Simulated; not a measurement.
Data:

C:
Space group R-3m, hexagonal axes (No. 166); a = b = 2.503 Å, c = 18.638 Å, α = β = 90.00°, γ = 120.00°

| atom | site | symmetry | x | y | z |
|---|---|---|---|---|---|
| C | 6c | 3m | 0.0000 | 0.0000 | 0.2643 |
| C | 6c | 3m | 0.0000 | 0.0000 | 0.1807 |
| C | 6c | 3m | 0.0000 | 0.0000 | 0.0412 |
(The calculation used a cell of 6 atoms; values per cell refer to that cell.)

This is the PBEsol-relaxed structure.

Task: All from PBEsol in a plane-wave PAW code, unless another level is named. Give the bulk modulus (Birch–Murnaghan fit).

Result: 450 GPa.

Task: Predict the highest zone-centre frequency.

Result: 39.24 THz.

The start of the workflow was typed in or built on a structure type; the Crystallography Open Database files this formula in space group No. 166, but the cells were not matched. It is not the phase usual at ambient conditions (space group No. 194, 227). The cell was relaxed with PBEsol under the symmetry of its start; of distortions, only those at the zone centre were tested.

Potentials: the later of the program's two PAW sets.
